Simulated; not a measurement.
Input:

Input:
```yaml
crystal:
  lattice:
    - [2.9708567046, 0.0, 0.0]
    - [-1.4854283523, 2.5728373772, 0.0]
    - [0.0, 0.0, 12.0779251883]
  atoms:
    - { symbol: V, position: [0.6666666667, 0.3333333333, 0.5879789675] }
    - { symbol: V, position: [0.3333333333, 0.6666666667, 0.4120210325] }
    - { symbol: V, position: [0.3333333333, 0.6666666667, 0.0879789675] }
    - { symbol: V, position: [0.6666666667, 0.3333333333, 0.9120210325] }
    - { symbol: Ge, position: [0.6666666667, 0.3333333333, 0.25] }
    - { symbol: Ge, position: [0.3333333333, 0.6666666667, 0.75] }
    - { symbol: C, position: [0.0, 0.0, 0.5] }
    - { symbol: C, position: [0.0, 0.0, 0.0] }
kpoints:
  mp_grid: { grid: [12, 12, 3] }
  band_path:
    path:
      - [[0.0, 0.0, 0.0], [0.5, 0.0, 0.0], [0.3333333333, 0.3333333333, 0.0], [0.0, 0.0, 0.0], [0.0, 0.0, 0.5], [0.5, 0.0, 0.5], [0.3333333333, 0.3333333333, 0.5], [0.0, 0.0, 0.5]]  # Γ-M-K-Γ-A-L-H-A
      - [[0.5, 0.0, 0.5], [0.5, 0.0, 0.0]]  # L-M
      - [[0.3333333333, 0.3333333333, 0.5], [0.3333333333, 0.3333333333, 0.0]]  # H-K
    npoints: 8
basis: { xc_grid: 2 }
hamiltonian:
  xc: pbesol
  pseudopotentials: { kind: paw }
magnetization: { noncollinear: true, spin_orbit: true }
scf:
  n_extra_bands: 16
  convergence: { dr2_threshold: 0.0000000001 }
  occupations: { method: gaussian, width: 0.05 }
output: { eigenvalues: true }
```

Output (shortened):

```
Pseudopotential: V, paw_fr, valence charge 13
Pseudopotential: Ge, paw_fr, valence charge 14
Pseudopotential: C, paw_fr, valence charge 4
Functional definition: PBEsol
non-collinear run that drives no moment, with spin-orbit …
Crystal: 8 atoms, lattice volume = 92.318 Å³
Basis set: ecut = 420 eV, 1733 PW (Γ), exchange–correlation on 40×40×162 points (8 copies of the dense FFT grid, shifted against one another)
Bands: 104, of which v1, the nominal top of the filled ones, is band 88 counted from 1 (87 counted from 0)
Symmetry: 24 space group operations + 24 with time reversal
k-points: 38 of 432
Projection manifold: j_resolved (fully-relativistic pseudo-atomic orbitals)
SCF iter   1: F=—  HF=-20551.086256 eV  |F-HF|=—  |Δ(HF+E_count)|=         —  Δρ=8.97e-2  dr2=2.23e1  dr2_m=0.00e0 (ungated)  ethr=3.10e-3  |M|=0.00e0 ∫|m|=0.00e0 μB  |m|>n=0.0e0 m-floor=0.0e0 τ_xc=0.0e0  β_m=0.30  ⟨swp⟩=4.4  Hψ=7823  notcnv=0
preconditioner: auto → Kerker (q_TF=auto, 2.707 Å⁻¹)
spin=Noncollinear: Kerker preconditioning applied to the charge; magnetization (m_x, m_y, m_z) channels mix plain (no charge-response kernel on spin).
SCF iter   2: F=—  HF=-20548.883671 eV  |F-HF|=—  |Δ(HF+E_count)|=    2.20e0  Δρ=5.31e-2  dr2=1.19e1  dr2_m=0.00e0 (ungated)  ethr=3.10e-3  |M|=0.00e0 ∫|m|=0.00e0 μB  |m|>n=0.0e0 m-floor=0.0e0 τ_xc=0.0e0  β_m=0.50  ⟨swp⟩=2.0  Hψ=3127  notcnv=0  defer=278
SCF iter   3: F=—  HF=-20547.047413 eV  |F-HF|=—  |Δ(HF+E_count)|=    1.84e0  Δρ=1.95e-2  dr2=1.56e0  dr2_m=0.00e0 (ungated)  ethr=3.10e-3  |M|=0.00e0 ∫|m|=0.00e0 μB  |m|>n=0.0e0 m-floor=0.0e0 τ_xc=0.0e0  β_m=0.56  ⟨swp⟩=2.6  Hψ=2736  notcnv=0  defer=278
SCF iter   4: F=—  HF=-20546.740791 eV  |F-HF|=—  |Δ(HF+E_count)|=   3.07e-1  Δρ=8.48e-3  dr2=1.30e-1  dr2_m=0.00e0 (ungated)  ethr=1.78e-3  |M|=0.00e0 ∫|m|=0.00e0 μB  |m|>n=0.0e0 m-floor=0.0e0 τ_xc=0.0e0  β_m=0.67  ⟨swp⟩=2.3  Hψ=2754  notcnv=0  defer=304
SCF iter   5: F=—  HF=-20546.716357 eV  |F-HF|=—  |Δ(HF+E_count)|=   2.44e-2  Δρ=4.02e-3  dr2=1.55e-2  dr2_m=0.00e0 (ungated)  ethr=1.47e-4  |M|=0.00e0 ∫|m|=0.00e0 μB  |m|>n=0.0e0 m-floor=0.0e0 τ_xc=0.0e0  β_m=0.61  ⟨swp⟩=2.6  Hψ=2996  notcnv=0  defer=304
SCF iter   6: F=—  HF=-20546.712069 eV  |F-HF|=—  |Δ(HF+E_count)|=   4.29e-3  Δρ=1.34e-3  dr2=1.87e-3  dr2_m=0.00e0 (ungated)  ethr=1.76e-5  |M|=0.00e0 ∫|m|=0.00e0 μB  |m|>n=0.0e0 m-floor=0.0e0 τ_xc=0.0e0  β_m=0.81  ⟨swp⟩=2.0  Hψ=3040  notcnv=0  defer=304
SCF iter   7: F=—  HF=-20546.711570 eV  |F-HF|=—  |Δ(HF+E_count)|=   4.99e-4  Δρ=6.27e-4  dr2=3.83e-4  dr2_m=0.00e0 (ungated)  ethr=2.13e-6  |M|=0.00e0 ∫|m|=0.00e0 μB  |m|>n=0.0e0 m-floor=0.0e0 τ_xc=0.0e0  β_m=0.90  ⟨swp⟩=2.0  Hψ=2507  notcnv=0  defer=304
SCF iter   8: F=—  HF=-20546.711510 eV  |F-HF|=—  |Δ(HF+E_count)|=   6.06e-5  Δρ=8.25e-5  dr2=1.26e-5  dr2_m=0.00e0 (ungated)  ethr=4.35e-7  |M|=0.00e0 ∫|m|=0.00e0 μB  |m|>n=0.0e0 m-floor=0.0e0 τ_xc=0.0e0  β_m=0.95  ⟨swp⟩=2.0  Hψ=2499  notcnv=0  defer=304
SCF iter  13: F=-20546.711526 eV  HF=-20546.711526 eV  |F-HF|=3.64e-11  |Δ(HF+E_count)|=  9.82e-11  Δρ=2.12e-7  dr2=4.25e-11  dr2_m=0.00e0 (ungated)  ethr=1.00e-12  |M|=0.00e0 ∫|m|=0.00e0 μB  |m|>n=0.0e0 m-floor=0.0e0 τ_xc=0.0e0  ⟨swp⟩=1.1  Hψ=4569  notcnv=0
SCF 1 converged in 13 iterations: F = -20546.711526 eV  dr2 = 4.25e-11
NSCF: frozen V_eff on 75 k-points
SCF converged after 13 iterations
Magnetization: |M| = 0.0000 μB,  M = (+0.0000, +0.0000, +0.0000) μB
Absolute magnetization: 0.0000 μB (∫|m|)
  site 0: m = (+0.0000, +0.0000, +0.0000) μB, |m| = 0.0000 μB  (R = 0.83 Å)
  site 1: m = (+0.0000, +0.0000, +0.0000) μB, |m| = 0.0000 μB  (R = 0.83 Å)
  site 2: m = (+0.0000, +0.0000, +0.0000) μB, |m| = 0.0000 μB  (R = 0.83 Å)
  site 3: m = (+0.0000, +0.0000, +0.0000) μB, |m| = 0.0000 μB  (R = 0.83 Å)
  site 4: m = (+0.0000, +0.0000, +0.0000) μB, |m| = 0.0000 μB  (R = 1.07 Å)
  site 5: m = (+0.0000, +0.0000, +0.0000) μB, |m| = 0.0000 μB  (R = 1.07 Å)
  site 6: m = (+0.0000, +0.0000, +0.0000) μB, |m| = 0.0000 μB  (R = 0.83 Å)
  site 7: m = (+0.0000, +0.0000, +0.0000) μB, |m| = 0.0000 μB  (R = 0.83 Å)
Free energy (F): -20546.711526 eV
Harris-Foulkes:  -20546.711526 eV  (|F-HF|=3.64e-11)
Internal energy: -20546.706718 eV  (E = F + TS)
E sigma→0 (E₀):  -20546.709122 eV
Entropy (-TS):   -0.004808 eV (-0.601 meV/atom)
Fermi energy:    16.422337 eV
--- Per-component energies (eV) ---
  E_band       = -650.870581
  E_kinetic    = 1759.806606
  E_local      = -7649.021354  (includes V_loc(G=0)·N_el)
  E_nonlocal   = 713.995361
  E_hartree    = 3435.317336
  E_xc         = -771.644924
  E_vxc        = -918.665937  (∫ρ·V_xc dr)
  E_paw        = -8493.884442  (= ΣΔE_a)
  E_vpaw       = -1427.621991  (= ΣTr[D̂ρ^β])
  E_aug_tail   = 0.001662  (compensation charges beyond the density's cutoff)
  E_ewald      = -9543.762548
  E_core_change = 2.485584  (= ΣΔE_core)
  E_smearing   = -0.004808  (= −TS)
  E_closure    = 0.000000  (closes the sum)
  Σ components = -20546.711526   (vs F -20546.711526, Δ=0.00e0)
  [band-id]    e_kinetic+e_local+e_nonlocal+2·e_hartree+e_vxc+e_vpaw+e_augmentation_tail = -650.870981   (vs E_band -650.870581, Δ=-4.00e-4)
--- Band table (eV; the first three rows and the last of 38) ---
  k-point 0: bands = ["-47.8478", "-47.8478", "-47.8474", "-47.8474", "-47.7680", "-47.7680", "-47.7677", "-47.7677", "-22.3926", "-22.3926", "-22.3883", "-22.3883", "-22.1932", "-22.1932", "-22.1905", "-22.1905", "-21.6158", "-21.6158", "-21.6118", …
  k-point 1: bands = ["-47.8477", "-47.8477", "-47.8475", "-47.8475", "-47.7680", "-47.7680", "-47.7678", "-47.7678", "-22.3915", "-22.3915", "-22.3894", "-22.3894", "-22.1925", "-22.1925", "-22.1912", "-22.1912", "-21.6148", "-21.6148", "-21.6128", …
  k-point 2: bands = ["-47.8440", "-47.8440", "-47.8437", "-47.8437", "-47.7666", "-47.7666", "-47.7663", "-47.7663", "-22.3938", "-22.3938", "-22.3898", "-22.3898", "-22.2035", "-22.2035", "-22.2009", "-22.2009", "-21.6186", "-21.6186", "-21.6147", …
  k-point 37: bands = ["-47.7643", "-47.7643", "-47.7643", "-47.7643", "-47.7641", "-47.7641", "-47.7641", "-47.7641", "-22.4087", "-22.4087", "-22.4074", "-22.4074", "-22.4008", "-22.4008", "-22.4003", "-22.4003", "-21.6864", "-21.6864", "-21.6852", …
```

Cost: roughly 4 core-minutes on shared cores.

Space group P6_3/mmc. The first step of the workflow began from a Materials Project structure, measured or hypothetical; the Crystallography Open Database copy checked does not list it. Its standing as an ambient phase is unchecked. The PBEsol relaxation kept the symmetry of its start; of distortions, only those at the zone centre were tested. No spin polarisation was allowed.

Potentials: the later of the program's two PAW sets.

The program is a plane-wave DFT code.
